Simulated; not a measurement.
GaN (rock salt, space group No. 225), the unnamed program at the PBE level (PAW): ε∞ = 8.55, cell volume 19.44 Å³. Infrared-active transverse modes:

```tsv
ω_TO (cm⁻¹)	oscillator strength S_xx (e²/amu)
210.0	1.135
```

Compute the static dielectric constant.

Each mode adds (4.921e7/V) S/ω²: 65.11. So ε0 = 73.7.

What LO frequency does the Lyddane–Sachs–Teller relation give?

ω_LO = ω_TO √(ε0/ε∞) = 617 cm⁻¹.

Space group Fm-3m (rock salt). This is a known high-pressure phase of the composition, computed here at zero pressure and temperature. The PBE relaxation kept the symmetry of its start; phonons on a q-mesh show no instability. Spin–orbit coupling is left out wherever it is not named.

Potentials: the later of the program's two PAW sets.
